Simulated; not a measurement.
Pd (fcc (Cu type)), relaxed with PBEsol (plane waves, PAW): a = 3.8748 Å, b = 3.8748 Å, c = 3.8748 Å, α = 90.00°, β = 90.00°, γ = 90.00°.

Task: The same phase is relaxed and computed with LDA in the same code. What is the cell now?

Result: a = 3.839 Å, b = 3.839 Å, c = 3.839 Å, α = 90.00°, β = 90.00°, γ = 90.00°.

All cells were relaxed under the symmetry of their starts (and spin orders); stability against distortions was not tested throughout. Named crystals with no word on spin ran without spin polarisation. Scalar-relativistic: spin–orbit coupling is off unless named, which matters more the heavier the elements.

Potentials: the earlier of the program's two PAW sets. The files were generated under PBE; for other functionals the program regenerates the frozen cores, and for LDA and PBEsol the local potential too.

The program is a plane-wave DFT code.
